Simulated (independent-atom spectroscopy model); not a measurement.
## X-ray reflectivity of LiF / Sc / TaN / TiO₂ / InP

Simulated: specular X-ray reflectivity by Parratt recursion with Névot-Croce roughness and Henke factors; no beam divergence or background; θ is the grazing angle of incidence, not 2θ. Photon energy 8047.8 eV; layers from the top.

```csv
layer,density (g/cm³),thickness (nm),roughness of its top (nm)
LiF,2.57,2.85,0.59
Sc,2.95,13.4,0.43
TaN,13.39,25.1,0.59
TiO₂,4.14,11,0.85
InP,4.81,substrate,0.95
```

(θ (°), log₁₀ R): (0.070, -0.01), (0.090, -0.01), (0.110, -0.02), (0.130, -0.02), (0.150, -0.03), (0.170, -0.03), (0.190, -0.04), (0.210, -0.06), (0.230, -0.08), (0.250, -0.11), (0.270, -0.17), (0.290, -0.28), (0.310, -0.41), (0.330, -0.42), (0.350, -0.30), (0.370, -0.22), (0.390, -0.20), (0.410, -0.21), (0.430, -0.25), (0.450, -0.36), (0.470, -0.60), (0.490, -1.07), (0.510, -1.15), (0.530, -1.03), (0.550, -1.14), (0.570, -1.49), (0.590, -1.70), (0.610, -1.46), (0.630, -1.37), (0.650, -1.52), (0.670, -1.90), (0.690, -2.58), (0.710, -2.76), (0.730, -2.36), (0.750, -2.14), (0.770, -2.05), (0.790, -2.09), (0.810, -2.29), (0.830, -2.64), (0.850, -2.77), (0.870, -2.52), (0.890, -2.37), (0.910, -2.38), (0.930, -2.55), (0.950, -2.84), (0.970, -3.28), (0.990, -3.82), (1.010, -3.68), (1.030, -3.17), (1.050, -2.87), (1.070, -2.75), (1.090, -2.79), (1.110, -2.99), (1.130, -3.34), (1.150, -3.62), (1.170, -3.52), (1.190, -3.39), (1.210, -3.39), (1.230, -3.45), (1.250, -3.53)

The reflectivity stays below one half from 0.45° on. Away from its ends the grid shows 7 minima deeper than 0.02 in log₁₀ R, and log₁₀ R is -3.5 at 1.25°.
